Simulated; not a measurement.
## HgI2 (space group P4_2/nmc), scan of one atom of the cell

HgI$_{2}$ (space group P4_2/nmc)

```yaml
crystal:
  lattice:
    - [4.41365, 0.00000, 0.00000]
    - [0.00000, 4.41365, 0.00000]
    - [0.00000, 0.00000, 12.34450]
  atoms:
    - { symbol: Hg, position: [0.00000, 0.00000, 0.50000] }
    - { symbol: Hg, position: [0.50000, 0.50000, 0.00000] }
    - { symbol: I, position: [0.50000, 0.00000, 0.14420] }
    - { symbol: I, position: [0.50000, 0.00000, 0.64420] }
    - { symbol: I, position: [0.00000, 0.50000, 0.35580] }
    - { symbol: I, position: [0.00000, 0.50000, 0.85580] }
```

In each cell atom 4 (I, nearest neighbour Hg at 2.835 Å; its periodic images, 4.4 Å or more away, move with it) moves by s·(0.000, 0.000, 1.000) (along Cartesian z), the rest being held.

Method: PBE-D3(BJ) (plane waves to 420 eV, PAW, scalar-relativistic). k mesh 6×6×3 (Γ-centred), Fermi-Dirac smearing 0.05 eV. E stands for the smeared free energy. Compression counts positive. F∥ is the force on the atom along that direction. HgI2 was relaxed with its symmetry unable to fall. Spin-orbit coupling is left out, though Hg and I are heavy. The zero of ΔE is the undisplaced structure.

| s (Å) | ΔE (eV/cell) | F∥ (eV/Å) | P (GPa) |
|---|---|---|---|
| -0.280 | 0.1816 | 1.362 | 1.26 |
| -0.224 | 0.1138 | 1.059 | 0.96 |
| -0.168 | 0.0626 | 0.771 | 0.68 |
| -0.112 | 0.0272 | 0.498 | 0.43 |
| -0.056 | 0.0066 | 0.240 | 0.20 |
| 0.000 | 0.0000 | -0.003 | 0.00 |
| 0.056 | 0.0066 | -0.230 | -0.17 |
| 0.112 | 0.0254 | -0.441 | -0.32 |
| 0.168 | 0.0557 | -0.637 | -0.45 |
| 0.224 | 0.0965 | -0.818 | -0.56 |
| 0.280 | 0.1470 | -0.983 | -0.65 |

Derived quantities:

| Item | Value |
|---|---|
| Energy at s = 0.280 Å | 147.0 meV/cell |
| Force along the line at s = -0.280 Å | 1.36 eV/Å |
| Symmetry of the curve | not even: the negative side lies higher at ±0.280 Å |
| Shape of the curve | a single well with its minimum at or next to zero displacement |
| Force constant k = d²E/ds² at s = 0 (finite differences) | 4.19 eV/Å² |
| Harmonic estimate at the end of the scan | ½ks² = 164.3 meV/cell against the computed 147.0 meV/cell, so the well is softer than harmonic there |

(A displaced cell: forces are minus the slopes of the energy, force constants its curvatures, and phonons follow from these.)
